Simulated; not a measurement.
## K4I2O9: checking a database structure before trusting its electric field gradients

The cell is a structure deposited in the COD.

Space group P6_3/mmc (No. 194); a = 6.2100, c = 15.3600 Å, γ = 120.00°.

| site | Wyckoff | site symmetry | x | y | z |
| --- | --- | --- | --- | --- | --- |
| K1 | 2b | -6m2 | 0.0000 | 0.0000 | 0.2500 |
| K3 | 2a | -3m. | 0.0000 | 0.0000 | 0.0000 |
| K5 | 4f | 3m. | 0.3333 | 0.6667 | 0.0886 |
| I | 4f | 3m. | 0.3333 | 0.6667 | 0.6550 |
| O13 | 12k | .m. | 0.1897 | 0.3794 | 0.6016 |
| O25 | 6h | mm2 | 0.5384 | 0.0768 | 0.2500 |

One atom of each set is listed.

All values are calculated (DFT, PBE, plane waves and PAW, scalar-relativistic, 420 eV cutoff, Γ-centred 4×4×2 k-points, Fermi–Dirac smearing 0.02 eV), not measured.

(1) Do the atoms and the cell lie near the calculated equilibrium?

## Answers

(1) No. The largest force is 4.3 eV/Å, on atom 11 (I: 6 O at 1.75–2.01 Å, 1 I at 2.92 Å), and the pressure is 8.8 GPa. Such values can come from imprecise or misplaced coordinates, missing atoms or a wrong setting of the space group; the run alone doesn't tell which, and gradients calculated on this entry can't be taken for those of the compound at ambient conditions.

Time and hardware: the run behind this (30 atoms in its input) needed 71 s (wall time) on one thread of Arm Neoverse V1. The command was `dft run input.yaml --threads 1 --pin off --max-ram 3072MiB --backend cpu --events-out ev --progress --plain --runs-dir out`. The host was shared, so the time is rough. The program was a development build.
